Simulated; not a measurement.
**Question.** Each is relaxed and computed with an electronic-structure code at the PBE level (PAW). Which is the only metal?
A) BaO, rock salt
B) BaS, rock salt
C) GaSb, rock salt
D) GaN, zinc blende

**Answer.** C, GaSb, rock salt. GaSb: metal; GaN: gap 1.54 eV (direct); BaS: gap 2.23 eV (indirect); BaO: gap 2.10 eV (direct). Constructed cells (a structure type filled with these elements, in neither database checked): GaSb, rock salt. Not the usual ambient phase: GaSb, rock salt; GaN, zinc blende (usually wurtzite). All cells were relaxed under the symmetry of their starts (and spin orders); stability against distortions was not tested throughout. Spin–orbit coupling is left out wherever it is not named.

Potentials: the later of the program's two PAW sets.
